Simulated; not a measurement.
Mg:
```xyz
3
Lattice="1.5915 0.9188 7.7122 -1.5915 0.9188 7.7122 0.0000 -1.8376 7.7122" Properties=species:S:1:pos:R:3 pbc="T T T"
Mg     0.0000     0.0000     0.0000
Mg     0.0000     0.0000     5.1373
Mg     0.0000     0.0000    17.9994
```

Relaxed with PBEsol. Special points in fractions of this cell's reciprocal vectors: Γ (0.000, 0.000, 0.000); T (0.500, 0.500, 0.500); H2 (0.824, 0.176, 0.500); H0 (0.500, -0.176, 0.176); L (0.500, 0.000, 0.000); S0 (0.338, -0.338, 0.000); S2 (0.662, 0.000, 0.338); F (0.500, 0.000, 0.500).

List the band energies nearest the Fermi level at these points for the unnamed program at the PBEsol level (PAW).

In eV from the Fermi level; about four levels below and three above (degenerate sets whole), none deeper than 8.9 eV; points with the same levels are listed once.

| k | below | above |
|---|---|---|
| Γ | -6.99 -4.49 -4.48 | 2.72 2.73 11.20 11.20 |
| T | -6.37 -6.35 -1.67 -1.18 | 7.82 7.83 11.04 11.04 |
| H2 | -0.46 -0.40 -0.35 -0.35 | 0.91 1.79 2.72 |
| L | -2.12 -2.08 -0.83 -0.09 | 0.98 1.29 5.72 |
| S0 | -0.51 -0.43 -0.42 | 0.04 0.59 2.07 |
| F | -1.93 -1.86 -1.34 -0.78 | 1.90 2.33 4.34 |

Space group R-3m (9R (Sm type)). The workflow started from a Materials Project entry (that database holds measured and hypothetical structures alike); the Crystallography Open Database copy checked does not list it. It is not the phase usual at ambient conditions (space group No. 194). The PBEsol relaxation kept the symmetry of its start; its stability against distortions is not shown here.

Potentials: the later of the program's two PAW sets.
